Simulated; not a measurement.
InP in space group P6_3mc (No. 186; In on 2b, P on 2b, In on 2a, P on 2a), PBEsol in a plane-wave PAW code, all energies at zero smearing, with the estimated change up to a 700 eV cutoff added, with one set of potentials and settings (totals compare only within such a set). Cell of 8 atoms (4 In, 4 P): -25063.456 eV.

| element | reference phase | E (eV/atom) |
|---|---|---|
| In | I4/mmm, 1 atoms in the cell | -5525.4106 |
| P | Cmce, 4 atoms in the cell | -740.0371 |

Formation energy per atom, worked out: (-25063.456 − 4×(-5525.4106) − 4×(-740.0371))/8 = -0.208 eV/atom (-20 kJ per mol of atoms), at 0 K, without zero-point energy or fitted corrections.

The start of the workflow was typed in or built on a structure type; the Crystallography Open Database copy checked does not list it. It is not the phase usual at ambient conditions (space group No. 216). The PBEsol relaxation kept the symmetry of its start; whether a distortion lowers the energy is not shown. The references are the lowest solids computed at this level, not always the standard phases.

Potentials: the later of the program's two PAW sets.
